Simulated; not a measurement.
This cell of Mg2Si (antifluorite type, space group Fm-3m) is off equilibrium:

```yaml
crystal:
  lattice:
    - [0.00000, 6.36442, 6.36442]
    - [3.18221, 3.18221, 6.36442]
    - [3.18221, 3.18221, 0.00000]
  atoms:
    - { symbol: Si, position: [0.00000, 0.00000, 0.00000] }
    - { symbol: Si, position: [0.50000, 0.00000, 0.00000] }
    - { symbol: Mg, position: [0.00000, 0.24214, 0.25786] }
    - { symbol: Mg, position: [0.50000, 0.25786, 0.24214] }
    - { symbol: Mg, position: [0.00000, 0.75786, 0.74214] }
    - { symbol: Mg, position: [0.50000, 0.74214, 0.75786] }
```

Level of theory: PBE (plane waves to 420 eV, PAW, scalar-relativistic). k mesh 9×9×9 (Γ-centred), Fermi-Dirac smearing 0.05 eV. Compression counts positive. As the smearing reaches across the gap at some points, energies and forces of such displacements shift with the k mesh and the smearing. Mg2Si was relaxed with its symmetry unable to fall. The PAW data are the program's earlier set.

**Question.** What forces act on the atoms (eV/Å, Cartesian)?

**Answer.** 
| atom | Fx | Fy | Fz |
|---|---|---|---|
| Si1 | 0.000 | 0.000 | 0.000 |
| Si2 | 0.000 | 0.000 | 0.000 |
| Mg3 | 0.000 | 0.000 | 0.484 |
| Mg4 | 0.000 | 0.000 | -0.484 |
| Mg5 | 0.000 | 0.000 | -0.484 |
| Mg6 | 0.000 | 0.000 | 0.484 |

(A displaced cell: forces are minus the slopes of the energy, force constants its curvatures, and phonons follow from these.)
